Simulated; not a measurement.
Consider the following.

Ti2N:
```cif
data_N2Ti4
_chemical_formula_sum 'Ti4 N2'
_space_group_name_H-M_alt 'P42/mnm'
_space_group_IT_number 136
_space_group_name_Hall '-P 4n 2n'
_cell_length_a 4.86142
_cell_length_b 4.86142
_cell_length_c 2.97954
_cell_angle_alpha 90.000
_cell_angle_beta 90.000
_cell_angle_gamma 90.000
loop_
_atom_site_label
_atom_site_type_symbol
_atom_site_symmetry_multiplicity
_atom_site_Wyckoff_symbol
_atom_site_fract_x
_atom_site_fract_y
_atom_site_fract_z
_atom_site_occupancy
Ti1 Ti 4 f 0.29713 0.29713 0.00000 1
N1 N 2 a 0.00000 0.00000 0.00000 1
```

This is the LDA-relaxed structure.

Task: All from LDA (plane waves, PAW), unless another level is named. Predict the electronic character.

Result: metallic (no gap).

Task: Predict the formation energy from the elements (no fitted shifts).

Result: -1.59 eV/atom.

Task: Predict the density of states at the Fermi level.

Result: 0.48 states/eV per atom (mean over ±0.08 eV).

Space group P4_2/mnm (anti-rutile). The workflow started from a Materials Project entry (that database holds measured and hypothetical structures alike); the Crystallography Open Database files this formula in space group No. 136, but the cells were not matched. Whether it is the stable phase at ambient conditions was not checked. The cell was relaxed with LDA under the symmetry of its start; of distortions, only those at the zone centre were tested. No spin polarisation was allowed. The references are the lowest solids computed at this level, not always the standard phases (solids in place of the gases).

Potentials: the later of the program's two PAW sets.
